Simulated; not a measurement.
An input:

Input:
```yaml
crystal:
  lattice:
    - [3.7059723488, 0.0, 0.0]
    - [0.0, 3.7059723488, 0.0]
    - [0.0, 0.0, 3.7059723488]
  atoms:
    - { symbol: Tb, position: [0.5, 0.5, 0.5] }
    - { symbol: Hg, position: [0.0, 0.0, 0.0] }
kpoints:
  mp_grid: { grid: [11, 11, 11] }
hamiltonian:
  xc: r2scan
  pseudopotentials: { kind: paw }
magnetization: { spin_polarized: true }
scf:
  occupations: { method: gaussian, width: 0.1 }
relax:
  f_tol: 0.002
  max_steps: 60
  cell: { stress_tol: 0.008 }
output: { eigenvalues: true, populations: true }
```

Problem. How many symmetry operations and irreducible k-points will the run report?

Solution. 48 operations, 56 of 1331 k-points.

Problem. With a cutoff of 500 eV, how many plane waves at Γ?

Solution. 1309.

It took about 110 core-seconds (a rough figure) on shared server cores.

Space group Pm-3m (CsCl type). The first step of the workflow began from a Materials Project structure, measured or hypothetical; the Crystallography Open Database files this formula in space group No. 221, but the cells were not matched. Whether it is the stable phase at ambient conditions was not checked. The r²SCAN relaxation kept the symmetry of its start; its stability against distortions is not shown here. The run started spin-polarised, from site moments left out of the input above; the last run of the workflow is ferromagnetic, the only order run, not a proven ground state. The cell computed holds one magnetic atom, so no antiferromagnetic order was within reach. The 4f shell is in the valence, and the state reached may lie above the lowest one. No Hubbard U is applied. Scalar-relativistic: spin–orbit coupling is off unless named, which matters more the heavier the elements.

Potentials: the later of the program's two PAW sets.

The program is a plane-wave DFT code.
